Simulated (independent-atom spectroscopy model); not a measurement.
# X-ray reflectivity of Si / TiO₂ / HfO₂ / In₂O₃ / Al₂O₃

Model calculation of the specular X-ray reflectivity by Parratt recursion with Névot-Croce roughness and Henke factors; no beam divergence or background; θ is the grazing angle of incidence, not 2θ. Photon energy 10000 eV; layers from the top.

| layer | density (g/cm³) | thickness (nm) | roughness of its top (nm) |
| --- | --- | --- | --- |
| Si | 2.08 | 1.68 | 0.21 |
| TiO₂ | 3.94 | 2.31 | 0.18 |
| HfO₂ | 9.01 | 17.4 | 0.66 |
| In₂O₃ | 6.27 | 29.9 | 0.14 |
| Al₂O₃ | 3.95 | substrate | 0.36 |

(θ (°), log₁₀ R): (0.070, -0.01), (0.090, -0.02), (0.110, -0.02), (0.130, -0.03), (0.150, -0.03), (0.170, -0.04), (0.190, -0.05), (0.210, -0.07), (0.230, -0.09), (0.250, -0.12), (0.270, -0.17), (0.290, -0.28), (0.310, -0.48), (0.330, -0.79), (0.350, -1.25), (0.370, -1.50), (0.390, -1.53), (0.410, -1.77), (0.430, -1.76), (0.450, -2.16), (0.470, -2.95), (0.490, -2.77), (0.510, -3.43), (0.530, -3.03), (0.550, -2.74), (0.570, -3.10), (0.590, -4.08), (0.610, -3.76), (0.630, -3.40), (0.650, -3.36), (0.670, -3.85), (0.690, -5.47), (0.710, -4.12), (0.730, -5.20), (0.750, -3.87), (0.770, -3.34), (0.790, -3.43), (0.810, -3.83), (0.830, -3.58), (0.850, -3.53), (0.870, -4.19), (0.890, -4.60), (0.910, -3.87), (0.930, -4.07), (0.950, -4.09), (0.970, -3.63), (0.990, -3.64), (1.010, -4.15), (1.030, -4.69), (1.050, -4.38)

The reflectivity stays below one half from 0.31° on. Away from its ends the grid shows 9 minima deeper than 0.02 in log₁₀ R, and log₁₀ R is -4.4 at 1.05°. Above the critical angle this step would barely resolve the fastest fringes.
